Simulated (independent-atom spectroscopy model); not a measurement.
# MoPRu: ion backscattering

Material: MoPRu, density 9.379 g/cm³ (from a cell in the Crystallography Open Database). Calculated for a thin film: kinematic factor at the mean atomic weight, Rutherford cross section in the laboratory frame with L'Ecuyer screening, area = atoms × cross section. Energy loss, isotope splitting and nuclear resonances are left out, resolution is ideal, and atoms about as light as the ion give no peak.

Input settings:

```yaml
task: "rbs"
elements: ["Mo", "P", "Ru"]
counts: [1, 1, 1]
density: 9.379   # g/cm^3
ion: "He"
ion_energy: 2.3   # MeV
scattering_angle: 120   # deg
```

Conditions: 2.3 MeV ⁴He ions, scattering angle 120°.

| energy (keV) | assignment | relative intensity | kinematic factor | cross section (b/sr) |
| --- | --- | --- | --- | --- |
| 1557 | P | 11.5 | 0.6770 | 0.384 |
| 2029 | Mo | 91.1 | 0.8823 | 3.05 |
| 2042 | Ru | 100.0 | 0.8879 | 3.34 |

Q: How do the shares of the listed intensity compare with the atomic fractions?

A: Ru: 49.4 % of the intensity, 33.3 % of the atoms; Mo: 45.0 % of the intensity, 33.3 % of the atoms; P: 5.7 % of the intensity, 33.3 % of the atoms. The Rutherford cross section grows roughly as Z².
